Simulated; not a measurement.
Question: Each is relaxed and computed with r²SCAN in a plane-wave PAW code. Which is the only metal?
A) CaO, P4/nmm (Ca on 2c, O on 2a)
B) TaSiAs, P4/nmm (Ta on 2c, Si on 2a, As on 2c)
C) BAs, P6_422 (B on 3c, As on 3d)
D) TaAsO5, Pnma (Pearson symbol oP28)

Answer: B, TaSiAs, P4/nmm (Ta on 2c, Si on 2a, As on 2c). TaSiAs: metal; TaAsO5: gap 3.71 eV (direct); CaO: gap 4.06 eV (indirect); BAs: gap 0.67 eV (indirect). Typed or built starts, not in the databases checked: CaO, P4/nmm (Ca on 2c, O on 2a); BAs, P6_422 (B on 3c, As on 3d). Not the usual ambient phase: CaO, P4/nmm (Ca on 2c, O on 2a); BAs, P6_422 (B on 3c, As on 3d). Standing as an ambient phase not checked: TaSiAs, P4/nmm (Ta on 2c, Si on 2a, As on 2c); TaAsO5, Pnma (Pearson symbol oP28). All cells were relaxed under the symmetry of their starts (and spin orders); stability against distortions was not tested throughout. Rows with no word on spin ran without spin polarisation. Spin–orbit coupling is left out wherever it is not named.

Potentials: the earlier of the program's two PAW sets. The files were generated under PBE; for other functionals the program regenerates the frozen cores, and for LDA and PBEsol the local potential too.
